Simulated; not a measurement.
Hf:
```cif
data_Hf2
_chemical_formula_sum 'Hf2'
_space_group_name_H-M_alt 'Im-3m'
_space_group_IT_number 229
_space_group_name_Hall '-I 4 2 3'
_cell_length_a 3.50471
_cell_length_b 3.50471
_cell_length_c 3.50471
_cell_angle_alpha 90.000
_cell_angle_beta 90.000
_cell_angle_gamma 90.000
loop_
_atom_site_label
_atom_site_type_symbol
_atom_site_symmetry_multiplicity
_atom_site_Wyckoff_symbol
_atom_site_fract_x
_atom_site_fract_y
_atom_site_fract_z
_atom_site_occupancy
Hf1 Hf 2 a 0.00000 0.00000 0.00000 1
```
(The calculation used a cell of 1 atom; values per cell refer to that cell.)

Relaxed with PBE+D3(BJ).

### Question
Which orbitals make up the states near the Fermi level in PBE+D3(BJ) in a plane-wave PAW code?

### Answer
Within 0.5 eV of the Fermi level: Hf 5d 88 %, Hf 6s 6 %. Projections are on Löwdin-orthogonalised atomic valence shells; empty p or d shells of many metals are not among them.

### Question
Tabulate the density of states.

### Answer
States/eV per cell of 1 atom, in 0.25 eV bins, energy from the Fermi level.

```
E (eV)  total  Hf 5d  Hf 6s  Hf 5p
------  -----  -----  -----  -----
-7.85    0.00   0.00   0.00   0.00
-7.60    0.00   0.00   0.00   0.00
-7.35    0.00   0.00   0.00   0.00
-7.10    0.01   0.00   0.01   0.00
-6.85    0.04   0.00   0.04   0.00
-6.60    0.06   0.00   0.05   0.00
-6.35    0.07   0.00   0.07   0.00
-6.10    0.09   0.00   0.08   0.00
-5.85    0.10   0.00   0.09   0.00
-5.60    0.12   0.01   0.10   0.00
-5.35    0.13   0.01   0.11   0.00
-5.10    0.15   0.02   0.13   0.00
-4.85    0.17   0.02   0.14   0.01
-4.60    0.19   0.04   0.15   0.01
-4.35    0.22   0.05   0.16   0.01
-4.10    0.26   0.08   0.17   0.01
-3.85    0.32   0.12   0.19   0.01
-3.60    0.44   0.22   0.21   0.01
-3.35    0.66   0.41   0.22   0.01
-3.10    0.65   0.43   0.20   0.01
-2.85    0.64   0.44   0.17   0.01
-2.60    0.75   0.57   0.15   0.01
-2.35    0.89   0.73   0.13   0.01
-2.10    1.18   1.04   0.11   0.02
-1.85    0.76   0.68   0.06   0.01
-1.60    0.54   0.50   0.03   0.01
-1.35    0.40   0.38   0.01   0.01
-1.10    0.40   0.38   0.01   0.01
-0.85    0.96   0.92   0.01   0.02
-0.60    2.23   2.14   0.02   0.03
-0.35    1.93   1.80   0.04   0.03
-0.10    1.82   1.64   0.08   0.03
0.15     1.92   1.62   0.16   0.02
0.40     1.75   1.43   0.16   0.02
0.65     1.20   1.00   0.07   0.01
0.90     0.93   0.79   0.04   0.00
1.15     0.70   0.64   0.01   0.00
1.40     0.49   0.47   0.01   0.00
1.65     0.22   0.20   0.01   0.00
1.90     0.25   0.24   0.01   0.00
2.15     0.34   0.32   0.01   0.00
2.40     0.57   0.53   0.02   0.00
2.65     0.69   0.64   0.02   0.00
2.90     0.75   0.70   0.02   0.00
3.15     0.81   0.76   0.02   0.00
3.40     0.88   0.83   0.02   0.00
3.65     1.00   0.94   0.02   0.00
3.90     1.16   1.11   0.02   0.00
4.15     1.14   1.09   0.02   0.00
4.40     1.22   1.17   0.02   0.00
4.65     1.19   1.13   0.03   0.00
```

This is a known high-temperature phase of the composition, computed here at zero pressure and temperature. The PBE+D3(BJ) relaxation kept the symmetry of its start. At this level the phase is mechanically unstable. No spin polarisation was allowed. The pairwise dispersion correction was not fitted to metals. Scalar-relativistic: spin–orbit coupling is off unless named, which matters more the heavier the elements.

Potentials: the later of the program's two PAW sets.
